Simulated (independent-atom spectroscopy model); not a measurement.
# Angle-resolved photoemission from 7.7 nm Au on Si

Simulated: angle-resolved photoelectron peak ratio of a uniform film on a substrate, with effective attenuation lengths from TPP-2M inelastic mean free paths (nominal band gaps) corrected for elastic scattering by the single-scattering albedo, Dirac-Hartree-Slater cross sections, magic-angle geometry in the dipole approximation. Angles are from the surface normal. Film Au (17.05 g/cm³) on Si (2.33 g/cm³), photon energy 9251.7 eV, peaks Au 3p3/2 (film) and Si 1s (substrate).

Attenuation lengths: 4.90 nm for the film peak in the film, 5.51 nm for the substrate peak in the film and 12.1 nm in the substrate.

The ratio is R = R∞·[1 − exp(−d/(L_f cos θ))]/exp(−d/(L_s cos θ)), with L_f and L_s the first two lengths and R∞ = 2.530 the ratio of the bulk signals, which holds the third.

| emission angle (°) | film/substrate ratio |
| --- | --- |
| 0 | 8.11 |
| 10 | 8.34 |
| 20 | 9.09 |
| 30 | 10.6 |
| 40 | 13.7 |
| 45 | 16.3 |
| 50 | 20.3 |
| 55 | 27.1 |
